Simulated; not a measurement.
Data:

Starting cell, ZrN (rock salt):

```
CELL_PARAMETERS angstrom
      0.00000     2.29309     2.29309
      2.29309     0.00000     2.29309
      2.29309     2.29309     0.00000
ATOMIC_POSITIONS crystal
  N  0.00000 0.00000 0.00000
  Zr 0.50000 0.50000 0.50000
```

Scan: atom 2 (Zr, nearest neighbour N at 2.293 Å; its periodic images, 3.2 Å or more away, move with it) is displaced along Cartesian z, direction (0.000, 0.000, 1.000) in Cartesian axes, by s. The other atoms stay.

Level of theory: r2SCAN (plane waves to 500 eV, PAW, scalar-relativistic). k mesh 14×14×14 (Γ-centred), Fermi-Dirac smearing 0.05 eV. Energies are smeared free energies. Left out: 4 of 11 points, with atoms too close for the PAW data. With partly filled bands, energies and forces of such displacements shift with the k mesh and the smearing. ZrN is run without spin polarisation. ZrN was relaxed with its symmetry unable to fall. ΔE is measured from the undisplaced structure.

The scan covers s from -0.414 to 0.414 Å in 7 points.

**Question.** Is the energy the same for equal positive and negative displacements?

**Answer.** Even: the same for both signs. With its periodic images moving along, the atom's site symmetry in this cell is m-3m.

**Question.** What force acts on the atom along the line at s = -0.414 Å?

**Answer.** 5.32 eV/Å.

**Question.** What is the force constant k = d²E/ds² of this move at s = 0?

**Answer.** 10.4 eV/Å².

**Question.** With two atoms in the cell this is the zone-centre optical mode. What wavenumber follows?

**Answer.** 482 cm⁻¹.

(For displaced atoms, the force is minus the slope of the energy, and its curvature is a force constant, which sets phonon frequencies.)
